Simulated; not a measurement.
MoS$_{2}$:
```
MoS2
1.0
    0.00000     2.89838     2.89838
    2.89838     0.00000     2.89838
    2.89838     2.89838     0.00000
Mo S
1 2
Direct
  0.00000   0.00000   0.00000
  0.25000   0.25000   0.25000
  0.75000   0.75000   0.75000
```

Relaxed with PBEsol. Special points in fractions of this cell's reciprocal vectors: Γ (0.000, 0.000, 0.000); X (0.500, 0.000, 0.500); U (0.625, 0.250, 0.625); K (0.375, 0.375, 0.750); L (0.500, 0.500, 0.500); W (0.500, 0.250, 0.750).

Q: List the band energies nearest the Fermi level at these points for DFT-PBEsol with PAW potentials.

A: In eV from the Fermi level; about four levels below and three above (degenerate sets whole), none deeper than 8.9 eV; points with the same levels are listed once.

```json
[
 {"k": "Γ", "below": "-1.08 -1.08 -0.49 -0.49 -0.49", "above": "4.45 4.45 4.45"},
 {"k": "X", "below": "-5.25 -5.25 -2.59 -2.59 -0.78", "above": "0.08 1.05 1.88"},
 {"k": "U", "below": "-5.01 -3.35 -2.36 -0.19", "above": "0.24 0.24 1.99"},
 {"k": "L", "below": "-3.04 -3.04 -0.53 -0.53", "above": "1.74 4.18 4.18"},
 {"k": "W", "below": "-3.88 -3.88 -2.52 -0.13", "above": "0.45 0.66 2.13 2.13"}
]
```

Space group Fm-3m (fluorite). A made-up cell: these elements were put on the sites of a structure type; neither database checked (COD, Materials Project) lists it. It is not the phase usual at ambient conditions (space group No. 160, 194). Symmetry was held in the PBEsol relaxation; of distortions, only those at the zone centre were tested. No spin polarisation was allowed. Scalar-relativistic: spin–orbit coupling is off unless named, which matters more the heavier the elements.

Potentials: the earlier of the program's two PAW sets. The files were generated under PBE; for other functionals the program regenerates the frozen cores, and for LDA and PBEsol the local potential too.
